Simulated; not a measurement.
**CmSi2 (AlB2-type structure)**

The computed numbers are results of PBEsol, scalar-relativistic (collinear spin) in a plane-wave PAW code at 420 eV, 10×10×8 k-mesh, Gaussian smearing of 0.05 eV. The datasets are the program's generated set soft_2.

```
Cm Si
1.0
     4.01638    0.00000    0.00000
    -2.00819    3.47829    0.00000
     0.00000    0.00000    3.90022
Cm Si
1 2
Direct
  0.00000 0.00000 0.00000
  0.33333 0.66667 0.50000
  0.66667 0.33333 0.50000
```

This is a trial structure; measured cells of the compound in the Crystallography Open Database are in space group I41/amd.

Magnetic state: ferromagnetic, site spin moments Cm 6.35; Si -0.08 μB.

Cell and atoms are those of this level's equilibrium.

Path: Γ–M–K–Γ–A–L–H–A | L–M | H–K, with Γ = (0.000, 0.000, 0.000), M = (0.500, 0.000, 0.000), K = (0.333, 0.333, 0.000), A = (0.000, 0.000, 0.500), L = (0.500, 0.000, 0.500), H = (0.333, 0.333, 0.500) in reciprocal vectors of the calculation's cell.

Problem. Is it a metal or an insulator, and if it has a gap, where are the band edges on this path?

Solution. A metal: bands cross the Fermi level.

Levels between -4 and 2 eV from the Fermi level at the path's named points:
| point | spin | below E_F (eV) | above E_F (eV) |
| --- | --- | --- | --- |
| Γ | up | -3.55 -3.55 -3.05 -3.04 -2.69 -2.69 -2.50 -2.50 -2.25 -1.77 -0.65 | 0.06 |
| Γ | down | -3.50 -3.50 -1.90 -1.65 -1.34 | 0.03 0.03 0.83 0.83 1.45 1.89 |
| M | up | -2.93 -2.73 -2.56 -2.54 -2.52 -2.35 -2.31 -2.30 -1.74 | 1.84 |
| M | down | -3.76 -2.72 -2.37 -0.21 | 0.63 0.91 1.16 1.24 1.28 1.62 |
| K | up | -2.69 -2.69 -2.59 -2.59 -2.49 -2.32 -2.31 -1.25 -1.25 | 1.39 1.39 1.58 |
| K | down | -1.57 -1.57 | 0.18 0.18 0.63 1.23 1.25 1.31 1.31 |
| A | up | -3.55 -3.55 -2.72 -2.57 -2.33 -2.33 -2.25 -1.32 -1.32 -1.04 -1.04 | 0.37 0.55 0.55 |
| A | down | -2.90 -2.90 -1.04 -1.04 | 0.07 0.15 0.72 1.19 1.19 1.30 1.30 1.46 1.76 1.76 |
| L | up | -3.69 -2.64 -2.55 -2.49 -2.43 -2.40 -2.36 -2.34 -2.02 | 0.83 |
| L | down | -3.46 -2.15 -0.27 | 0.96 0.98 1.07 1.15 1.27 1.28 |
| H | up | -2.60 -2.60 -2.57 -2.48 -2.44 -2.44 -2.35 -2.35 -2.30 | 1.29 |
| H | down | -2.32 -2.32 | 0.41 0.73 0.73 0.94 1.19 1.19 1.27 |

Without a U the 5f levels of Cm lie too near the Fermi level, so their share of the states there, and what hangs on it, is overstated. No spin–orbit coupling, a notable omission for heavy elements. The run wasn't fully tested for a lower electronic state. Site moments are of spin, integrated over atomic spheres. No antiparallel order was tried.

Run time: the run behind this (3 atoms in its input, 3 SCF iterations) took 7.7 s of wall time on 4 threads (processor not recorded). The program was a development build.
